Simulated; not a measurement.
RbHO:
```cif
data_H2O2Rb2
_chemical_formula_sum 'Rb2 H2 O2'
_space_group_name_H-M_alt 'P21/m'
_space_group_IT_number 11
_space_group_name_Hall '-P 2yb'
_cell_length_a 4.22326
_cell_length_b 4.23917
_cell_length_c 6.36759
_cell_angle_alpha 90.000
_cell_angle_beta 104.387
_cell_angle_gamma 90.000
loop_
_atom_site_label
_atom_site_type_symbol
_atom_site_symmetry_multiplicity
_atom_site_Wyckoff_symbol
_atom_site_fract_x
_atom_site_fract_y
_atom_site_fract_z
_atom_site_occupancy
Rb1 Rb 2 e 0.17442 0.25000 0.29707 1
H1 H 2 e 0.55179 0.75000 0.09991 1
O1 O 2 e 0.32528 0.25000 0.74937 1
```

Relaxed at zero pressure with PBE in a plane-wave PAW code.

Question: The volume is lowered by 9 % and shape and atoms relax at that volume. What pressure results, and how do the axes share the change?

Answer: 1.5 GPa; a -1.6 %, b -1.8 %, c -5.8 %; the energy rises by 6 meV/atom.

Question: The gap sampled on the k-mesh is 2.98 eV before. And after?

Answer: 3.30 eV.

Question: Give the new structure.

Answer: 
Space group P2₁/m (No. 11); a = 4.1539 Å, b = 4.1617 Å, c = 5.9962 Å, α = 90.00°, β = 104.21°, γ = 90.00°

| atom | site | symmetry | x | y | z |
|---|---|---|---|---|---|
| Rb | 2e | m | 0.1753 | 0.2500 | 0.2880 |
| H | 2e | m | 0.5258 | 0.7500 | 0.0821 |
| O | 2e | m | 0.3218 | 0.2500 | 0.7667 |

The phase is kept; no other phase was compared at this pressure.

Space group P2_1/m. The first step of the workflow began from a Materials Project structure, measured or hypothetical; the Crystallography Open Database copy checked does not list it. Its standing as an ambient phase is unchecked. The PBE relaxation kept the symmetry of its start; its stability against distortions is not shown here. Scalar-relativistic: spin–orbit coupling is off unless named, which matters more the heavier the elements.

Potentials: the later of the program's two PAW sets.
